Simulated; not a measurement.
Input file for the program:

Input:
```yaml
crystal:
  lattice:
    - [4.0938912735, 0.0, 0.0]
    - [-2.0469456367, 3.5454138431, 0.0]
    - [0.0, 0.0, 6.6286852363]
  atoms:
    - { symbol: Cd, position: [0.3333333333, 0.6666666667, 0.0069289056] }
    - { symbol: S, position: [0.3333333333, 0.6666666667, 0.3912995817] }
    - { symbol: Mg, position: [0.6666666667, 0.3333333333, 0.5006793781] }
    - { symbol: S, position: [0.6666666667, 0.3333333333, 0.8710921346] }
kpoints:
  mp_grid: { grid: [6, 6, 4] }
  band_path:
    path:
      - [[0.0, 0.0, 0.0], [0.5, 0.0, 0.0], [0.3333333333, 0.3333333333, 0.0], [0.0, 0.0, 0.0], [0.0, 0.0, 0.5], [0.5, 0.0, 0.5], [0.3333333333, 0.3333333333, 0.5], [0.0, 0.0, 0.5]]  # Γ-M-K-Γ-A-L-H-A
      - [[0.5, 0.0, 0.5], [0.5, 0.0, 0.0]]  # L-M
      - [[0.3333333333, 0.3333333333, 0.5], [0.3333333333, 0.3333333333, 0.0]]  # H-K
      - [VBM, CBM]
    npoints: 8
hamiltonian:
  xc: r2scan
  pseudopotentials: { paw: { folder: ./paw }, kind: paw_fr }
magnetization: { noncollinear: true, spin_orbit: true }
scf:
  n_extra_bands: 12
  convergence: { dr2_threshold: 0.0000000001 }
  occupations: { method: gaussian, width: 0.01 }
checkpoint: { write: soc.run }
output: { eigenvalues: true }
```

Output (shortened):

```
Pseudopotential: Cd, paw, valence charge 20
Pseudopotential: S, paw, valence charge 6
Pseudopotential: Mg, paw, valence charge 10
Functional definition: r2SCAN
non-collinear run that drives no moment, with spin-orbit …
Crystal: 4 atoms, lattice volume = 96.212 Å³
Basis set: ecut = 500 eV, 2479 PW (Γ), exchange–correlation on 120×120×200 points (64 copies of the dense FFT grid, shifted against one another)
Bands: 54, of which v1, the nominal top of the filled ones, is band 42 counted from 1 (41 counted from 0)
Symmetry: 6 space group operations + 6 with time reversal
k-points: 24 of 144 (time reversal used)
Projection manifold: j_resolved (fully-relativistic pseudo-atomic orbitals)
iter 1 solved again at ethr=2.71e-3 eV; its pass at ethr=3.10e-3 eV (dr2=1.14e0 eV) is discarded
SCF iter   1: F=—  HF=-12002.369731 eV  |F-HF|=—  |Δ(HF+E_count)|=         —  Δρ=3.64e-2  dr2=1.13e0  dr2_τ=7.47e-3  dr2_m=0.00e0 (ungated)  ethr=2.71e-3  |M|=0.00e0 ∫|m|=0.00e0 μB  |m|>n=0.0e0 m-floor=0.0e0 τ_xc=0.0e0  β_m=0.30  ⟨swp⟩=1.3  Hψ=8490  notcnv=0
preconditioner: auto → Resta (q_TF=auto, 2.376 Å⁻¹)
spin=Noncollinear: Resta preconditioning applied to the charge; magnetization (m_x, m_y, m_z) channels mix plain (no charge-response kernel on spin).
SCF iter   2: F=—  HF=-12002.348976 eV  |F-HF|=—  |Δ(HF+E_count)|=   2.08e-2  Δρ=2.48e-2  dr2=5.40e-1  dr2_τ=4.87e-3  dr2_m=0.00e0 (ungated)  ethr=2.69e-3  |M|=0.00e0 ∫|m|=0.00e0 μB  |m|>n=0.0e0 m-floor=0.0e0 τ_xc=0.0e0  β_m=0.59  ⟨swp⟩=2.1  Hψ=1592  notcnv=0
SCF iter   3: F=—  HF=-12002.419151 eV  |F-HF|=—  |Δ(HF+E_count)|=   7.02e-2  Δρ=5.34e-3  dr2=3.10e-2  dr2_τ=1.81e-4  dr2_m=0.00e0 (ungated)  ethr=1.29e-3  |M|=0.00e0 ∫|m|=0.00e0 μB  |m|>n=0.0e0 m-floor=0.0e0 τ_xc=0.0e0  β_m=0.72  ⟨swp⟩=4.0  Hψ=2864  notcnv=0  defer=52
SCF iter   4: F=—  HF=-12002.428405 eV  |F-HF|=—  |Δ(HF+E_count)|=   9.25e-3  Δρ=1.17e-3  dr2=1.20e-3  dr2_τ=1.41e-5  dr2_m=0.00e0 (ungated)  ethr=7.38e-5  |M|=0.00e0 ∫|m|=0.00e0 μB  |m|>n=0.0e0 m-floor=0.0e0 τ_xc=0.0e0  β_m=0.82  ⟨swp⟩=2.6  Hψ=1876  notcnv=0  defer=154
SCF iter   5: F=—  HF=-12002.429047 eV  |F-HF|=—  |Δ(HF+E_count)|=   6.42e-4  Δρ=2.99e-4  dr2=1.17e-4  dr2_τ=1.47e-6  dr2_m=0.00e0 (ungated)  ethr=2.86e-6  |M|=0.00e0 ∫|m|=0.00e0 μB  |m|>n=0.0e0 m-floor=0.0e0 τ_xc=0.0e0  β_m=0.91  ⟨swp⟩=2.0  Hψ=1562  notcnv=0  defer=154
SCF iter   6: F=—  HF=-12002.429113 eV  |F-HF|=—  |Δ(HF+E_count)|=   6.65e-5  Δρ=6.97e-5  dr2=6.33e-6  dr2_τ=1.61e-7  dr2_m=0.00e0 (ungated)  ethr=2.78e-7  |M|=0.00e0 ∫|m|=0.00e0 μB  |m|>n=0.0e0 m-floor=0.0e0 τ_xc=0.0e0  β_m=0.95  ⟨swp⟩=2.0  Hψ=1904  notcnv=0  defer=154
SCF iter   7: F=—  HF=-12002.429117 eV  |F-HF|=—  |Δ(HF+E_count)|=   4.11e-6  Δρ=1.65e-5  dr2=3.72e-7  dr2_τ=4.44e-9  dr2_m=0.00e0 (ungated)  ethr=1.51e-8  |M|=0.00e0 ∫|m|=0.00e0 μB  |m|>n=0.0e0 m-floor=0.0e0 τ_xc=0.0e0  β_m=0.98  ⟨swp⟩=3.0  Hψ=1846  notcnv=0  defer=154
SCF iter   8: F=—  HF=-12002.429147 eV  |F-HF|=—  |Δ(HF+E_count)|=   2.93e-5  Δρ=4.41e-6  dr2=2.93e-8  dr2_τ=6.56e-10  dr2_m=0.00e0 (ungated)  ethr=8.85e-10  |M|=0.00e0 ∫|m|=0.00e0 μB  |m|>n=0.0e0 m-floor=0.0e0 τ_xc=0.0e0  β_m=0.98  ⟨swp⟩=2.2  Hψ=1811  notcnv=0  defer=154
SCF iter  11: F=-12002.429147 eV  HF=-12002.429147 eV  |F-HF|=1.46e-11  |Δ(HF+E_count)|=  2.18e-11  Δρ=1.73e-7  dr2=2.54e-11  dr2_τ=4.27e-13  dr2_m=0.00e0 (ungated)  ethr=1.00e-12  |M|=0.00e0 ∫|m|=0.00e0 μB  |m|>n=0.0e0 m-floor=0.0e0 τ_xc=0.0e0  ⟨swp⟩=9.9  Hψ=4763  notcnv=0
SCF 1 converged in 11 iterations: F = -12002.429147 eV  dr2 = 2.54e-11
NSCF: frozen V_eff on 34 k-points
NSCF: frozen V_eff on 34 k-points
NSCF: frozen V_eff on 18 k-points
NSCF: frozen V_eff on 4 k-points
NSCF: frozen V_eff on 4 k-points
NSCF: frozen V_eff on 4 k-points
NSCF: frozen V_eff on 6 k-points
NSCF: frozen V_eff on 9 k-points
NSCF: frozen V_eff on 84 k-points
SCF converged after 11 iterations
Magnetization: |M| = 0.0000 μB,  M = (+0.0000, +0.0000, +0.0000) μB
Absolute magnetization: 0.0000 μB (∫|m|)
  site 0: m = (+0.0000, +0.0000, +0.0000) μB, |m| = 0.0000 μB  (R = 1.04 Å)
  site 1: m = (+0.0000, +0.0000, +0.0000) μB, |m| = 0.0000 μB  (R = 1.02 Å)
  site 2: m = (+0.0000, +0.0000, +0.0000) μB, |m| = 0.0000 μB  (R = 1.01 Å)
  site 3: m = (+0.0000, +0.0000, +0.0000) μB, |m| = 0.0000 μB  (R = 1.01 Å)
Free energy (F): -12002.429147 eV
Harris-Foulkes:  -12002.429147 eV  (|F-HF|=1.46e-11)
Internal energy: -12002.429147 eV  (E = F + TS)
E sigma→0 (E₀):  -12002.429147 eV
Fermi energy:    6.135351 eV
--- Per-component energies (eV) ---
  E_band       = -939.447874
  E_kinetic    = 721.325144
  E_local      = -6313.181434  (includes V_loc(G=0)·N_el)
  E_nonlocal   = 385.315337
  E_hartree    = 2665.730869
  E_xc         = -342.127919
  E_vxc        = -431.482786  (∫ρ·V_xc dr)
  E_paw        = -5651.493986  (= ΣΔE_a)
  E_vpaw       = -658.522942  (= ΣTr[D̂ρ^β])
  E_aug_tail   = -0.000012  (compensation charges beyond the density's cutoff)
  E_vtau       = 25.636748  (kinetic-family band-sum trace: ∫τ·v_τ [+ j·A + Jᵃ·Aᵃ] dr)
  E_ewald      = -3467.185991
  E_core_change = -0.811154  (= ΣΔE_core)
  E_smearing   =  0.000000  (= −TS)
  E_closure    =  0.000000  (closes the sum)
  Σ components = -12002.429147   (vs F -12002.429147, Δ=0.00e0)
  [band-id]    e_kinetic+e_local+e_nonlocal+2·e_hartree+e_vxc+e_vpaw+e_augmentation_tail+e_vtau = -939.448207   (vs E_band -939.447874, Δ=-3.33e-4)
--- Band table (eV; the first three rows and the last of 24) ---
  k-point 0: bands = ["-98.8911", "-98.8911", "-72.3724", "-72.3724", "-63.0314", "-63.0314", "-57.3112", "-57.3112", "-57.3086", "-57.3086", "-37.6665", "-37.6665", "-37.3797", "-37.3797", "-37.3744", "-37.3744", "-7.5938", "-7.5938", "-7.0106", "-7.0106", …
  k-point 1: bands = ["-98.8910", "-98.8910", "-72.3724", "-72.3724", "-63.0314", "-63.0314", "-57.3112", "-57.3112", "-57.3086", "-57.3086", "-37.6665", "-37.6665", "-37.3797", "-37.3797", "-37.3744", "-37.3744", "-7.5222", "-7.5222", "-7.0885", "-7.0885", …
  k-point 2: bands = ["-98.8910", "-98.8910", "-72.3724", "-72.3724", "-63.0314", "-63.0314", "-57.3112", "-57.3112", "-57.3086", "-57.3086", "-37.6665", "-37.6665", "-37.3797", "-37.3797", "-37.3744", "-37.3744", "-7.4031", "-7.4031", "-7.2142", "-7.2142", …
  k-point 23: bands = ["-98.8908", "-98.8908", "-72.3723", "-72.3723", "-63.0315", "-63.0315", "-57.3118", "-57.3117", "-57.3087", "-57.3087", "-37.6673", "-37.6670", "-37.3800", "-37.3799", "-37.3757", "-37.3753", "-7.0464", "-7.0442", "-6.7799", "-6.7793", …
```

Cost: very roughly 4 core-minutes on shared cores.

Space group P3m1. The start of the workflow was typed in or built on a structure type; neither database checked (COD, Materials Project) lists it. Its standing as an ambient phase is unchecked. The cell was relaxed with r²SCAN under the symmetry of its start; its stability against distortions is not shown here. The volume moved by 24 % from the start of the relaxation.

Potentials: the earlier of the program's two PAW sets. The files were generated under PBE; for other functionals the program regenerates the frozen cores, and for LDA and PBEsol the local potential too.

The program is a plane-wave DFT code.
